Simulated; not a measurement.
## What moves the field gradients of NaSr2IO6?

Cell of run 1: a Materials Project structure (computed, not necessarily an observed phase), atoms as given.

Space group P2_1/c (No. 14); a = 5.7500, b = 5.8017, c = 9.9525 Å, β = 125.26°.

```csv
site,Wyckoff,site symmetry,x,y,z
Na,2d,-1,0.5000,0.5000,0.0000
Sr,4e,1,0.7564,0.9636,0.2493
I,2a,-1,0.0000,0.5000,0.5000
O9,4e,1,0.1461,0.2389,0.4606
O13,4e,1,0.7056,0.5200,0.2750
O17,4e,1,0.2267,0.6898,0.4665
```

One atom of each set is listed.

All runs are DFT with the program (plane waves and PAW, scalar-relativistic unless spin–orbit coupling is named, Γ-centred meshes, Fermi–Dirac smearing where given) in this cell.

Run 1: PBE, atoms as given; 420 eV, 5×4×3 k-points, smearing 0.02 eV.
Run 2: r2SCAN, atoms as given; 500 eV, 5×4×3 k-points, smearing 0.02 eV.
Run 3: PBE with spin–orbit coupling, atoms as given; 420 eV, 5×4×3 k-points, smearing 0.02 eV.

Q: What does each run give, and what moves the gradients most?

A: 

```json
{"run": "1", "Sr V_zz (η)": "-4.04 (0.60)", "I V_zz (η)": "-0.17 (0.56)", "O9 V_zz (η)": "12.81 (0.11)", "O13 V_zz (η)": "12.76 (0.04)", "O17 V_zz (η)": "12.69 (0.10)"}
{"run": "2", "Sr V_zz (η)": "-4.17 (0.61)", "I V_zz (η)": "-0.31 (0.64)", "O9 V_zz (η)": "13.27 (0.11)", "O13 V_zz (η)": "13.22 (0.04)", "O17 V_zz (η)": "13.16 (0.10)"}
{"run": "3", "Sr V_zz (η)": "-4.04 (0.60)", "I V_zz (η)": "-0.16 (0.61)", "O9 V_zz (η)": "12.85 (0.11)", "O13 V_zz (η)": "12.80 (0.04)", "O17 V_zz (η)": "12.73 (0.10)"}
```

V_zz in 10²¹ V/m²; 5 of the 6 sets of like atoms are followed. Against run 1, the gradient tensors on these sites move by at most 0.47 in run 2 (O17), 0.04 in run 3 (O17). Taken one at a time, the functional (r2SCAN with its higher cutoff) moves the tensors on these sites by up to 0.47 (largest principal value of the change, on O17), spin–orbit coupling by 0.04 (O17).

With these PAW files V_zz is typically within 2 to 3 % of all-electron values, but misses above 10 % occur on I. In runs 1, 3 the atoms aren't at the calculated equilibrium (largest force 0.63, 0.64 eV/Å). The cell isn't the equilibrium one in runs 1, 3 (calculated pressure 5, 5 GPa), and the entry's cell may itself be off.

Run times: 3 timed runs behind this (inputs of 20 atoms) needed 1.9 to 17 min of wall time each, on one thread of Intel Xeon at 2.5 GHz (Skylake/Cascade Lake). Launch command: `dft run input.yaml --threads 1 --pin off --max-ram 3072MiB --backend cpu --events-out ev --progress --plain --runs-dir out`. The hosts were shared, and the program was a development build.
